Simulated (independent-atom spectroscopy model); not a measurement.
Zr₅Ir₃: photoelectron survey

Material: Zr₅Ir₃, density 11.089 g/cm³ (from a DFT-relaxed cell). Simulated survey. Each area is atoms × Dirac-Hartree-Slater cross section × dipole angular factor (unpolarised light) × TPP-2M mean free path, with flat transmission and tabulated elemental binding energies, so there are no chemical shifts. The TPP-2M gap parameter is set to 0, which shortens the paths if the solid is an insulator. Listed are full shells bound by more than 14 eV, with kinetic energy above 150 eV and area above 1 % of the strongest (a doublet is listed only if both partners pass the cuts on binding and kinetic energy, and then whole if its stronger partner passes 1 %); Auger lines and the 2s levels of N, O and F are left out, and shallow levels are bands in real solids.

Conditions: photon energy 1486.7 eV, 60° between source and analyser.

```
binding energy (eV)  assignment  relative intensity
               27.1    Zr 4p3/2                12.6
               28.5    Zr 4p1/2                 6.5
               48.0    Ir 5p3/2                10.7
               50.6       Zr 4s                 6.8
               60.8    Ir 4f7/2                80.0
               63.0    Ir 5p1/2                 4.6
               63.8    Ir 4f5/2                62.9
               95.2       Ir 5s                 4.7
              178.8    Zr 3d5/2                67.2
              181.1    Zr 3d3/2                46.3
              296.3    Ir 4d5/2               100.0
              311.9    Ir 4d3/2                67.8
              329.8    Zr 3p3/2                78.9
              343.5    Zr 3p1/2                40.1
              430.3       Zr 3s                31.2
              495.8    Ir 4p3/2                45.9
              577.8    Ir 4p1/2                16.4
              691.1       Ir 4s                13.6
```

Question: How do the shares of the listed intensity compare with the atomic fractions?

Answer: Ir: 58.4 % of the intensity, 37.5 % of the atoms; Zr: 41.6 % of the intensity, 62.5 % of the atoms. Subshell cross sections and mean free paths differ from peak to peak.
